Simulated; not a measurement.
CaS (rock salt, space group No. 225), a = b = c = 5.696 Å, α = β = γ = 90.00°; the cell used has 2 atoms.

Relaxed with r²SCAN.

Give the optical modes at the zone centre with their infrared and Raman activity from DFPT, r²SCAN in a plane-wave PAW code.

Transverse frequencies, without the LO–TO term; a row sums one degenerate level.

```
ω (cm⁻¹)  degeneracy  IR ((D/Å)²/amu)  Raman (Å⁴/amu)  activity  symmetry
--------  ----------  ---------------  --------------  --------  --------
229                3            21.05               0        IR       T1u
```

How high does the top mode go among those that the LO–TO term moves?

351 cm⁻¹ for q along x.

Space group Fm-3m (rock salt). The r²SCAN relaxation kept the symmetry of its start; phonons on a q-mesh show no instability.

Potentials: the later of the program's two PAW sets.
